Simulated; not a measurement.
HgBr2 in space group Cmc2_1 (No. 36; Hg on 4a, Br on 4a, Br on 4a) at seven volumes, plane-wave PAW PBE, shape and atoms relaxed at each. The shape was relaxed to a stress tolerance of 0.05 GPa, which is comparable to the smaller pressures here, so the fitted B₀ and B′ are rough. One row is withheld.

| V (Å³/atom) | P (GPa) | gap on the k-mesh (eV) |
|---|---|---|
| 37.128 | ? | ? |
| 38.352 | 0.17 | 2.60 |
| 39.576 | 0.08 | 2.65 |
| 40.800 | 0.00 | 2.70 |
| 42.023 | -0.05 | 2.74 |
| 43.247 | -0.09 | 2.78 |
| 44.471 | -0.08 | 2.80 |

Fit the shown pressures and predict the withheld one.

P = (3/2)B₀(x^(7/2) − x^(5/2))[1 + (3/4)(B′ − 4)(x − 1)] with x = (V₀/V)^(2/3). Least squares on the six rows gives V₀ = 40.766 Å³/atom, B₀ = 2.0 GPa, B′ = 13.10. At V = 37.128, x = 1.0643 and P = 0.32 GPa. The run itself gave 0.32 GPa.

Do the same for the gap.

A parabola in y = ln(V/V₀) gives E_g = 2.70 + (1.5)y + (-3)y² eV; at y = -0.0935 that is 2.53 eV. The run gave 2.55 eV.

The workflow started from an entry of the Crystallography Open Database (COD). Its standing as an ambient phase is unchecked. The PBE relaxation kept the symmetry of its start; its stability against distortions is not shown here. The volume lies over 15 % above that of the usual cell of this phase: another minimum, or an error of the functional. A crystal of weakly bound molecules computed without a dispersion correction: the cell and the soft elastic constants depend strongly on that. Spin–orbit coupling is left out wherever it is not named.

Potentials: the later of the program's two PAW sets.
